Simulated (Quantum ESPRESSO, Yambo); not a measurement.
**Levels of theory for the gap of WS$_{2}$ bilayer**

A free-standing WS2 bilayer (symmetry P-3m1, slab cell 28.2 Å high): one geometry, one set of PBE (Quantum ESPRESSO, PseudoDojo norm-conserving, 74 Ry, no spin-orbit coupling) orbitals, self-energies from Yambo (6×6×1 Γ-centred k mesh, bands 3 to 171 and a 6 Ry block in the screening, 171 bands in G with the Bruneval-Gonze terminator, plasmon pole fitted at 27.2 eV, slab-truncated Coulomb interaction, stochastic integration of W near q = 0).

Two neighbouring layers were cut from Materials Project entry mp-224 and relaxed with PBE+D3(BJ) in a cell 28.2 Å high, with the Coulomb interaction truncated along z.

| level | gap Γ → (0.167, 0.167) (eV) | direct gap at K (eV) | rough Yambo cost |
|---|---|---|---|
| PBE (Quantum ESPRESSO) | 1.35 | 1.88 | – |
| exchange only (Hartree-Fock self-energy on PBE orbitals) | 6.07 | 6.67 | about 1/20 (8 states) |
| G0W0@PBE, plasmon pole | 1.83 | 2.50 | 1 (8 states) |

Bare exchange has no screening and gives the widest gap.

Costs are rough ratios of core time on shared machines.

Convergence of the G0W0 settings was not tested.

Spin-orbit coupling is left out, which matters for elements this heavy: edges can move by tenths of an eV.
